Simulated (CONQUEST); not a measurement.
Band structure of TiO2 (P4_2/mnm, 6 atoms in the cell; from Materials Project mp-2657, lattice scaled a little).

```
TiO2
1.0
    4.59064     0.00000     0.00000
    0.00000     4.59064     0.00000
    0.00000     0.00000     2.95329
Ti O
2 4
Direct
  0.50000   0.50000   0.00000
  0.00000   0.00000   0.50000
  0.69568   0.69568   0.50000
  0.30432   0.30432   0.50000
  0.80432   0.19568   0.00000
  0.19568   0.80432   0.00000
```

Computed with LDA (PW92), numerical atomic orbitals double-zeta with polarisation (the shipped basis), PseudoDojo norm-conserving potentials made for LDA run with CONQUEST 1.3.

Settings: basis = DZP; Diag.MPMeshX, Y, Z = 4 4 6; potentials = PseudoDojo norm-conserving LDA; Grid.GridCutoff = 175 Ha; DM.SolutionMethod = diagon; Diag.kT = 0.000367 Ha; Diag.GammaCentred = true; minE.SCTolerance = 1.0e-06; SC.MaxIters = 100; SC.LinearMixingFactor = 0.5; AtomMove.TypeOfRun = static.

The program uses no crystal symmetry, so grid and mesh can part values that symmetry would make equal. The atom-centred basis is finite, which shifts total energies, pressures, gaps and forces against plane waves. The structure comes from a collection of computed structures, made at another level of theory; the collection holds predicted forms beside known ones. Its lattice was then scaled.

Question: Predict the gap along the standard path and the places of the band edges.

Answer: The gap along the path is 1.67 eV, direct at Γ to within 0.01 eV.

Points are given in units of this cell's reciprocal vectors. Levels in eV from the top of the valence band on the SCF mesh, bands 21 to 25:
| point | 21 | 22 | 23 | 24 | 25 |
|---|---|---|---|---|---|
| Γ (0 0 0) | -0.74 | -0.47 | -0.47 | 0.00 | 1.67 |
| X (0 0.5 0) | -1.73 | -1.73 | -0.74 | -0.74 | 2.37 |
| M (0.5 0.5 0) | -1.35 | -1.35 | -1.13 | -1.13 | 1.71 |
| Z (0 0 0.5) | -2.45 | -2.45 | -1.49 | -1.49 | 2.89 |
| R (0 0.5 0.5) | -2.14 | -2.14 | -1.03 | -1.03 | 1.72 |
| A (0.5 0.5 0.5) | -1.32 | -1.32 | -0.70 | -0.70 | 2.48 |

Higher empty bands are left out: an atom-centred basis made for the valence describes them poorly.
